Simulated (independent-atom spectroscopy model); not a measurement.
# X-ray reflectivity of CeO₂ / GaAs

Simulated: specular X-ray reflectivity by Parratt recursion with Névot-Croce roughness and Henke factors; no beam divergence or background; θ is the grazing angle of incidence, not 2θ. Photon energy 17479.3 eV; layers from the top.

```
layer  density (g/cm³)  thickness (nm)  roughness of its top (nm)
 CeO₂             6.71            29.6                       0.76
 GaAs             5.32       substrate                       0.59
```

(θ (°), log₁₀ R): (0.070, -0.02), (0.090, -0.02), (0.110, -0.03), (0.130, -0.05), (0.150, -0.09), (0.170, -0.69), (0.190, -0.94), (0.210, -1.58), (0.230, -1.52), (0.250, -1.92), (0.270, -2.13), (0.290, -2.10), (0.310, -2.54), (0.330, -2.59), (0.350, -2.57), (0.370, -2.98), (0.390, -3.05), (0.410, -2.97), (0.430, -3.34), (0.450, -3.50), (0.470, -3.35), (0.490, -3.63), (0.510, -3.96), (0.530, -3.74), (0.550, -3.90), (0.570, -4.36), (0.590, -4.17), (0.610, -4.18), (0.630, -4.65), (0.650, -4.65), (0.670, -4.49), (0.690, -4.85), (0.710, -5.18), (0.730, -4.87), (0.750, -5.05), (0.770, -5.65), (0.790, -5.32), (0.810, -5.30), (0.830, -5.88), (0.850, -5.89), (0.870, -5.62), (0.890, -6.00), (0.910, -6.57), (0.930, -6.04), (0.950, -6.17), (0.970, -7.05), (0.990, -6.58), (1.010, -6.44), (1.030, -7.07), (1.050, -7.34), (1.070, -6.81), (1.090, -7.12), (1.110, -8.43), (1.130, -7.32), (1.150, -7.32), (1.170, -8.33), (1.190, -8.01), (1.210, -7.64), (1.230, -8.15)

The reflectivity stays below one half from 0.17° on. Away from its ends the grid shows 16 minima deeper than 0.02 in log₁₀ R, and log₁₀ R is -8.1 at 1.23°. Above the critical angle this step would barely resolve the fastest fringes.
